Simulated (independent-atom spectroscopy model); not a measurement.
## Data sheet for YbIn₄Ni from an independent-atom model

Density 8.635 g/cm³ (from a cell in the Crystallography Open Database); formula mass 691 g/mol; mass fractions Yb 25.0 %, In 66.5 %, Ni 8.5 %.

**Photoelectron survey.** Simulated survey. Each area is atoms × Dirac-Hartree-Slater cross section × dipole angular factor (unpolarised light) × TPP-2M mean free path, with flat transmission and tabulated elemental binding energies, so there are no chemical shifts. The TPP-2M gap parameter is set to 0, which shortens the paths if the solid is an insulator. At this photon energy non-dipole terms are ignored and TPP-2M is extrapolated. Listed are full shells bound by more than 14 eV, with kinetic energy above 150 eV and area above 1 % of the strongest (a doublet is listed only if both partners pass the cuts on binding and kinetic energy, and then whole if its stronger partner passes 1 %); Auger lines and the 2s levels of N, O and F are left out, and shallow levels are bands in real solids.

Conditions: photon energy 5414.7 eV, 90° between source and analyser.

```
binding energy (eV)  assignment  relative intensity
               16.9    In 4d5/2                 1.4
               17.7    In 4d3/2                 1.0
               73.5       In 4p                 9.6
              110.8       Ni 3s                 1.1
              122.9       In 4s                 4.8
              182.4    Yb 4d5/2                 4.6
              191.2    Yb 4d3/2                 3.5
              339.7    Yb 4p3/2                 6.7
              388.7    Yb 4p1/2                 3.6
              443.9    In 3d5/2                11.1
              451.4    In 3d3/2                 8.0
              480.5       Yb 4s                 3.3
              665.3    In 3p3/2                32.6
              703.2    In 3p1/2                17.8
              827.2       In 3s                20.8
              852.7    Ni 2p3/2                 4.2
              870.0    Ni 2p1/2                 2.2
             1008.6       Ni 2s                 6.3
             1528.0    Yb 3d5/2                21.0
             1576.0    Yb 3d3/2                15.4
             1950.0    Yb 3p3/2                22.2
             2173.0    Yb 3p1/2                11.0
             2398.0       Yb 3s                 8.3
             3730.0    In 2p3/2               100.0
             3938.0    In 2p1/2                49.8
             4238.0       In 2s                32.7
```

**Photon attenuation.** Calculated by the mixture rule from the Elam, Ravel and Sieber tables (narrow beam).

| hν (keV) | μ/ρ (cm²/g) | half-value layer (mm) | photo (%) | coherent (%) | incoherent (%) |
| --- | --- | --- | --- | --- | --- |
| 4.65 | 806.5 | 0.000995 | 99.3 | 0.7 | 0.0 |
| 5.86 | 447.6 | 0.00179 | 99.0 | 1.0 | 0.0 |
| 50 | 8.321 | 0.0965 | 94.4 | 4.2 | 1.3 |
| 80 | 3.724 | 0.216 | 92.6 | 4.3 | 3.1 |
| 140.5 | 0.8827 | 0.909 | 81.1 | 6.8 | 12.1 |
| 150 | 0.7543 | 1.06 | 78.9 | 7.1 | 14.0 |
| 300 | 0.1892 | 4.24 | 45.7 | 7.8 | 46.5 |
| 486 | 0.1044 | 7.69 | 23.6 | 5.6 | 70.8 |
| 511 | 0.09953 | 8.06 | 21.8 | 5.3 | 72.8 |

**Electron mean free paths.** Computed with TPP-2M (inelastic) and free-atom Dirac partial waves (elastic, transport); the effective attenuation length for overlayers is L = λ(1 − 0.738 ω) with albedo ω = λ/(λ + λ_tr). The TPP-2M gap parameter is set to 0, which shortens the paths if the solid is an insulator. Both formulas are extrapolated above 2 keV.

TPP-2M valence count per formula unit: 30; free-electron plasmon energy 17.6 eV.

```tsv
energy (eV)	inelastic λ (nm)	elastic (nm)	transport (nm)	albedo	attenuation length (nm)
100	0.523	0.342	0.907	0.366	0.382
201	0.691	0.434	1.33	0.341	0.517
300	0.867	0.510	1.56	0.357	0.639
306	0.877	0.515	1.58	0.356	0.646
500	1.21	0.650	2.17	0.358	0.889
1000	1.99	0.915	4.18	0.322	1.52
1200	2.28	1.00	5.15	0.307	1.76
5000	7.11	2.17	33.1	0.177	6.19
```

**Electron-excited X-ray lines.** Simulated for a thin foil from relativistic binary-encounter-Bethe cross sections with tabulated yields, Coster-Kronig feeding and branching; no absorption or detector response. Only a fixed set of main lines is modelled (Kα, Kβ; from Sc Lℓ, Lη, Lα, Lβ1-4,6,15, Lγ1-3; from Gd Mα and Mβ, which are rough), and Siegbahn partners within 80 eV are merged at their weighted mean. Lines under 0.5 % are left out.

Conditions: 80 keV beam, spectrum up to 20 keV.

Peaks as energy (keV) (assignment, relative intensity): 0.743 (Ni Lℓ, 1.8), 0.851 (Ni Lα1,2, 24.5), 0.868 (Ni Lβ1, 6.7), 0.940 (Ni Lβ3,4, 1.3), 1.522 (Yb Mα1,2, 43.5), 1.570 (Yb Mβ, 11.2), 2.905 (In Lℓ, 3.7), 3.112 (In Lη, 1.1), 3.286 (In Lα1,2, 100.0), 3.487 (In Lβ1, 39.0), 3.559 (In Lβ3,4, 10.0), 3.608 (In Lβ6, 0.74), 3.714 (In Lβ2,15, 11.0), 3.922 (In Lγ1, 4.4), 4.160 (In Lγ2,3, 1.9), 6.545 (Yb Lℓ, 0.96), 7.411 (Yb Lα1,2, 21.7), 7.472 (Ni Kα1,2, 21.7), 8.265 (Ni Kβ1,3, 2.9), 8.313 (Yb Lβ4, 1.7), 8.402 (Yb Lβ1, 8.9), 8.537 (Yb Lβ3, 2.3), 8.757 (Yb Lβ2,15, 3.7), 9.780 (Yb Lγ1, 1.6), 10.121 (Yb Lγ2,3, 0.99).
